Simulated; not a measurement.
An input:

Input:
```yaml
crystal:
  lattice:
    - [5.9503727627, 0.0, 0.0]
    - [-2.9751863813, 5.1531739745, 0.0]
    - [0.0, 0.0, 6.4638319123]
  atoms:
    - { symbol: Ag, position: [0.0, 0.0, 0.2258145466] }
    - { symbol: Ag, position: [0.0, 0.0, 0.7741854534] }
    - { symbol: Ag, position: [0.0, 0.5, 0.0] }
    - { symbol: Ag, position: [0.5, 0.5, 0.0] }
    - { symbol: Ag, position: [0.5, 0.0, 0.0] }
    - { symbol: Pb, position: [0.6666666667, 0.3333333333, 0.5] }
    - { symbol: Pb, position: [0.3333333333, 0.6666666667, 0.5] }
    - { symbol: O, position: [0.6218234324, 0.6218234324, 0.308554875] }
    - { symbol: O, position: [0.3781765676, 0.3781765676, 0.691445125] }
    - { symbol: O, position: [0.3781765676, 0.0, 0.308554875] }
    - { symbol: O, position: [0.6218234324, 0.0, 0.691445125] }
    - { symbol: O, position: [0.0, 0.3781765676, 0.308554875] }
    - { symbol: O, position: [0.0, 0.6218234324, 0.691445125] }
kpoints:
  mp_grid: { grid: [8, 8, 7] }
  band_path:
    path:
      - [[0.0, 0.0, 0.0], [0.5, 0.0, 0.0], [0.3333333333, 0.3333333333, 0.0], [0.0, 0.0, 0.0], [0.0, 0.0, 0.5], [0.5, 0.0, 0.5], [0.3333333333, 0.3333333333, 0.5], [0.0, 0.0, 0.5]]  # Γ-M-K-Γ-A-L-H-A
      - [[0.5, 0.0, 0.5], [0.5, 0.0, 0.0]]  # L-M
      - [[0.3333333333, 0.3333333333, 0.5], [0.3333333333, 0.3333333333, 0.0], [0.3333333333, 0.3333333333, -0.5]]  # H-K-H_2
    npoints: 6
hamiltonian:
  xc: r2scan
  pseudopotentials: { kind: paw }
scf:
  n_extra_bands: 26
  convergence: { dr2_threshold: 0.0000000001 }
  occupations: { method: gaussian, width: 0.05 }
checkpoint: { write: metal.run }
output:
  forces: true
  stress: true
  eigenvalues: true
  cutoff_correction: 700 eV
  dos:
    e_range: [-15.0, 12.0]
    de: 0.05
    nscf_kmesh: { grid: [12, 12, 10] }
    projected: { site_lists: { cell: [Ag, O, Pb] } }
```

### Question
How many symmetry operations and irreducible k-points will the run report?

### Answer
12 operations, 55 of 448 k-points.

### Question
With a cutoff of 500 eV, how many plane waves at Γ?

### Answer
4967.

It took around 9 core-minutes (rough) on shared server cores.

Space group P-31m. The first step of the workflow began from a Materials Project structure, measured or hypothetical; the Crystallography Open Database files this formula in space group No. 162, but the cells were not matched. Its standing as an ambient phase is unchecked. The cell was relaxed with r²SCAN under the symmetry of its start; its stability against distortions is not shown here. The run is not spin-polarised. With an odd number of electrons in the cell and no spin polarisation, the count alone makes it a metal. Spin–orbit coupling is left out wherever it is not named.

Potentials: the later of the program's two PAW sets.

The program is a plane-wave DFT code.
